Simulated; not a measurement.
An input:

Input:
```yaml
crystal:
  lattice:
    - [2.7393516367, 0.0, 0.0]
    - [-1.3696758184, 2.3723481073, 0.0]
    - [0.0, 0.0, 8.8182746033]
  atoms:
    - { symbol: Re, position: [0.0, 0.0, 0.0] }
    - { symbol: Re, position: [0.0, 0.0, 0.5] }
    - { symbol: Re, position: [0.3333333333, 0.6666666667, 0.25] }
    - { symbol: Re, position: [0.6666666667, 0.3333333333, 0.75] }
kpoints:
  mp_grid: { grid: [17, 17, 5] }
basis: { xc_grid: 2 }
hamiltonian:
  xc: lda
  pseudopotentials: { paw: { folder: ./paw }, kind: paw }
scf:
  occupations: { method: gaussian, width: 0.1 }
relax:
  f_tol: 0.01
  max_steps: 60
  cell: { stress_tol: 0.015 }
output: { eigenvalues: true }
```

Task: How many symmetry operations and irreducible k-points will the run report?

Result: 24 operations, 99 of 1445 k-points.

Task: With a cutoff of 420 eV, how many plane waves at Γ?

Result: 1127.

It took very roughly 30 core-seconds on shared server cores.

Space group P6_3/mmc (dhcp (α-La type)). The workflow started from a Materials Project entry (that database holds measured and hypothetical structures alike). Its sites differ from those of the usual phase in this space group: another stacking or structure type. Symmetry was held in the LDA relaxation; whether a distortion lowers the energy is not shown. The run is not spin-polarised. Scalar-relativistic: spin–orbit coupling is off unless named, which matters more the heavier the elements.

Potentials: the earlier of the program's two PAW sets. The files were generated under PBE; for other functionals the program regenerates the frozen cores, and for LDA and PBEsol the local potential too.

The program is a plane-wave DFT code.
